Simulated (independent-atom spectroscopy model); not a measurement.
## Angle-resolved photoemission from 7.4 nm ZrO₂ on SrTiO₃

Simulated: angle-resolved photoelectron peak ratio of a uniform film on a substrate, with effective attenuation lengths from TPP-2M inelastic mean free paths (nominal band gaps) corrected for elastic scattering by the single-scattering albedo, Dirac-Hartree-Slater cross sections, magic-angle geometry in the dipole approximation. Angles are from the surface normal. Film ZrO₂ (5.05 g/cm³) on SrTiO₃ (5.12 g/cm³), photon energy 1486.7 eV, peaks Zr 3p3/2 (film) and Ti 2p3/2 (substrate).

Attenuation lengths: 1.94 nm for the film peak in the film, 1.76 nm for the substrate peak in the film and 1.69 nm in the substrate.

The ratio is R = R∞·[1 − exp(−d/(L_f cos θ))]/exp(−d/(L_s cos θ)), with L_f and L_s the first two lengths and R∞ = 1.700 the ratio of the bulk signals, which holds the third.

```tsv
emission angle (°)	film/substrate ratio
0	111
10	118
20	146
30	214
```
